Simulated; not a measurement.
## Polymorphs of NbCr2

The calculation used DFT PBE, scalar-relativistic, plane waves, PAW. Settings: cutoff 420 eV, Γ-centred meshes spaced at most about 0.3 Å⁻¹, and about 0.25 Å⁻¹ or finer for metals (2π included), Gaussian smearing. Cells run with spin keep no moment; the others have no spin polarisation.

The zero of energy is the elements' standard structures at the same level; no fitted shifts are applied.

Temperature and zero-point effects are left out. Only the structures computed here compete, so a lower one can exist. 

Invented guesses and database cells were relaxed alike, and ends that match in structure were merged. ΔE counts from the first row. Coordination counts all near atoms (those within 1.25 times the shortest distance at each site; a plus sign parts nearer from farther groups). The ends were matched against large subsets of the Crystallography Open Database and the Materials Project, so a missing match doesn't prove that a structure is unreported.

```csv
#,reached from,type and space group,atoms,Å³/atom,coordination,ΔE (meV/atom),gap on mesh (eV),in databases
1,a cell as deposited in COD,"cubic Laves (C15), Fd-3m (No. 227)",6,14.0,"Nb 16, Cr 6+6",0,0.00,COD
2,a Materials Project cell,"hexagonal Laves (C14), P6_3/mmc (No. 194)",12,14.0,"Nb 16, Cr 6+6",17,0.00,Materials Project
3,YbHg2 type (P-3m1),P-3m1 (No. 164),3,13.8,"Nb 8+6, Cr 8+6",176,0.00,no match
4,2H molybdenite type (P6_3/mmc),P6_3/mmc (No. 194),6,14.4,"Nb 12, Cr 3+6",492,0.00,no match
5,AlB2 type (P6/mmm),P6/mmm (No. 191),3,14.4,"Nb 14, Cr 3+6",596,0.00,no match
```

The lowest: Space group Fd-3m (No. 227), cubic, a = 6.946 Å. Around Nb lie 12 Cr at 2.88 Å and 4 Nb at 3.01 Å; Cr has 6 Cr at 2.46 Å and 6 Nb at 2.88 Å. Its energy over the elements is −0.04 eV/atom. It is a structure that the Crystallography Open Database (COD) lists.

```
CELL_PARAMETERS angstrom
0.00000 3.47289 3.47289
3.47289 0.00000 3.47289
3.47289 3.47289 0.00000
ATOMIC_POSITIONS crystal
Nb 0.00000 0.00000 0.00000
Nb 0.25000 0.25000 0.25000
Cr 0.62500 0.62500 0.62500
Cr 0.12500 0.62500 0.62500
Cr 0.62500 0.62500 0.12500
Cr 0.62500 0.12500 0.62500
```

The second: Space group P6_3/mmc (No. 194), hexagonal, a = 4.901 Å, c = 8.068 Å. Nb is surrounded by 12 Cr at 2.86–2.89 Å and 4 Nb at 2.99–3.07 Å; Cr on a site of symmetry -3m has 6 Cr at 2.48 Å and 6 Nb at 2.87 Å; around Cr on a site of symmetry mm2 lie 6 Cr at 2.41–2.49 Å and 6 Nb at 2.86–2.89 Å. Counting all near atoms, the first and the second both have Nb 16, Cr 6+6. Cells relaxed within their symmetry can be saddle points.

```cif
data_structure
_symmetry_space_group_name_H-M 'P6_3/mmc'
_symmetry_Int_Tables_number 194
_cell_length_a 4.9012
_cell_length_b 4.9012
_cell_length_c 8.0685
_cell_angle_alpha 90.000
_cell_angle_beta 90.000
_cell_angle_gamma 120.000
_cell_volume 167.85
loop_
_atom_site_label
_atom_site_type_symbol
_atom_site_symmetry_multiplicity
_atom_site_Wyckoff_symbol
_atom_site_fract_x
_atom_site_fract_y
_atom_site_fract_z
_atom_site_occupancy
Nb1 Nb 4 f 0.66667 0.33333 0.94049 1
Cr1 Cr 2 a 0.00000 0.00000 0.00000 1
Cr2 Cr 6 h 0.16963 0.33925 0.75000 1
```

Some structure types and database cells were kept out of the candidates from the start, so a known form may be missing.
